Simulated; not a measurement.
SrCeN$_{2}$:
```
SrCeN2
1.0
    1.80809     1.04390     5.92016
   -1.80809     1.04390     5.92016
    0.00000    -2.08781     5.92016
N Ce Sr
2 1 1
Direct
  0.23540   0.23540   0.23540
  0.76460   0.76460   0.76460
  0.50000   0.50000   0.50000
  0.00000   0.00000   0.00000
```

Relaxed with PBEsol. Special points in fractions of this cell's reciprocal vectors: Γ (0.000, 0.000, 0.000); T (0.500, 0.500, 0.500); H2 (0.813, 0.187, 0.500); H0 (0.500, -0.187, 0.187); L (0.500, 0.000, 0.000); S0 (0.344, -0.344, 0.000); S2 (0.656, 0.000, 0.344); F (0.500, 0.000, 0.500).

Task: List the band energies nearest the valence-band maximum at these points for the unnamed program at the PBEsol level (PAW).

Result: In eV from the valence-band maximum; about four levels below and three above (degenerate sets whole), none deeper than 8.9 eV; points with the same levels are listed once.

```csv
k,below,above
Γ,-2.17 -2.17 -0.62 -0.44 -0.44,1.31 1.61 1.61
T,-1.92 -1.92 -0.79 -0.79,1.15 1.57 1.57
H2,-1.28 -1.07 -0.82 -0.21,1.48 1.51 1.58
L,-1.21 -1.14 -0.58 -0.47,1.37 1.48 1.58
S0,-1.27 -1.06 -0.83 -0.16,1.48 1.52 1.56
F,-1.66 -0.38 -0.10 0.00,1.02 1.49 1.50
```

Space group R-3m. The workflow started from an entry of the Crystallography Open Database (COD). Its standing as an ambient phase is unchecked. The PBEsol relaxation kept the symmetry of its start; its stability against distortions is not shown here. The workflow began spin-polarised and lost its moments. The 4f shell is in the valence. No Hubbard U is applied. Spin–orbit coupling is left out wherever it is not named.

Potentials: the later of the program's two PAW sets.
